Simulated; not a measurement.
A starting guess for RuRhN2:

```xyz
4
Lattice="1.4280 0.8244 6.0055 -1.4280 0.8244 6.0055 0.0000 -1.6489 6.0055" Properties=species:S:1:pos:R:3 pbc="T T T"
Ru     0.0000     0.0000     9.0083
Rh     0.0000     0.0000     0.0000
N      0.0000     0.0000    15.9943
N      0.0000     0.0000     2.0222
```

Spin-polarised; directions of the starting spins, atom by atom: ↑ ↑ 0 0.

### Question
What pressure and largest force component does PBE (plane waves, PAW) find here?

### Answer
32.2 GPa and 4.98 eV/Å.

### Question
Cell and atoms are relaxed under the start's symmetry. What changes?

### Answer
The volume grows by 3.0 % and the energy changes by -333 meV/atom; space group R-3m. Structure at the end of this first relaxation, on a coarse k-mesh:
```xyz
4
Lattice="1.4019 0.8094 6.4171 -1.4019 0.8094 6.4171 0.0000 -1.6188 6.4171" Properties=species:S:1:pos:R:3 pbc="T T T"
Ru     0.0000     0.0000     9.6257
Rh     0.0000     0.0000     0.0000
N      0.0000     0.0000    17.3233
N      0.0000     0.0000     1.9281
```

The start of the workflow was typed in or built on a structure type; neither database checked (COD, Materials Project) lists it. Its standing as an ambient phase is unchecked. Symmetry was held in the PBE relaxation; whether a distortion lowers the energy is not shown. The workflow began spin-polarised and lost its moments. Its formation energy is positive at this level, so the cell may be metastable or incomplete.

Potentials: the earlier of the program's two PAW sets.
